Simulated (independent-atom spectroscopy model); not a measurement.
Simulated microprobe data: single-scattering Monte Carlo (8000 tracks, Dirac elastic cross sections, Joy-Luo stopping), k-ratios against notional pure-element standards, absorption on the way out, no fluorescence or Coster-Kronig feeding. H to Be give no line.

Problem. At 20 keV and take-off angle 40° a compound of density 9.37 g/cm³ gives the k-ratios Yb Lα 0.583, Ag Lα 0.313. It holds only these elements. What is its simplest formula?

Solution. The composition follows by iterating the matrix correction: YbAg, with mass fractions Yb 61.6 %, Ag 38.4 %. The matrix corrections, mass fraction over k-ratio, are Yb 1.06, Ag 1.23; the escaping fractions of the generated X-rays are Yb 0.93, Ag 0.63.

Run: 0.51 s of CPU time on 1 thread of Intel(R) Xeon(R) Processor @ 2.60GHz (shared host), peak memory 0.87 GiB. The time includes the standards where they had not yet been cached.
